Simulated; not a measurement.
A starting guess for CoW:

```yaml
crystal:
  lattice:
    - [1.49756, -4.55363, 0.00000]
    - [1.49756, 4.55363, 0.00000]
    - [0.00000, 0.00000, 3.75857]
  atoms:
    - { symbol: W, position: [0.63900, 0.36100, 0.25000] }
    - { symbol: Co, position: [0.91800, 0.08200, 0.25000], spin: 3.0 }
    - { symbol: W, position: [0.36100, 0.63900, 0.75000] }
    - { symbol: Co, position: [0.08200, 0.91800, 0.75000], spin: 3.0 }
```

Task: What pressure and largest force component does plane-wave PAW PBE find here?

Result: 16.7 GPa and 1.63 eV/Å.

Task: Cell and atoms are relaxed under the start's symmetry. What changes?

Result: The volume grows by 3.2 % and the energy changes by -171 meV/atom; space group Cmcm. Structure at the end of this first relaxation, on a 12 × 12 × 9 k-mesh:
```yaml
crystal:
  lattice:
    - [1.34402, -4.82711, 0.00000]
    - [1.34402, 4.82711, 0.00000]
    - [0.00000, 0.00000, 4.07560]
  atoms:
    - { symbol: W, position: [0.65750, 0.34250, 0.25000] }
    - { symbol: Co, position: [0.92664, 0.07336, 0.25000] }
    - { symbol: W, position: [0.34250, 0.65750, 0.75000] }
    - { symbol: Co, position: [0.07336, 0.92664, 0.75000] }
```

The start of the workflow was typed in or built on a structure type; neither database checked (COD, Materials Project) lists it. Its standing as an ambient phase is unchecked. The cell was relaxed with PBE under the symmetry of its start; whether a distortion lowers the energy is not shown. The workflow began spin-polarised and lost its moments. Spin–orbit coupling is left out wherever it is not named.

Potentials: the earlier of the program's two PAW sets.
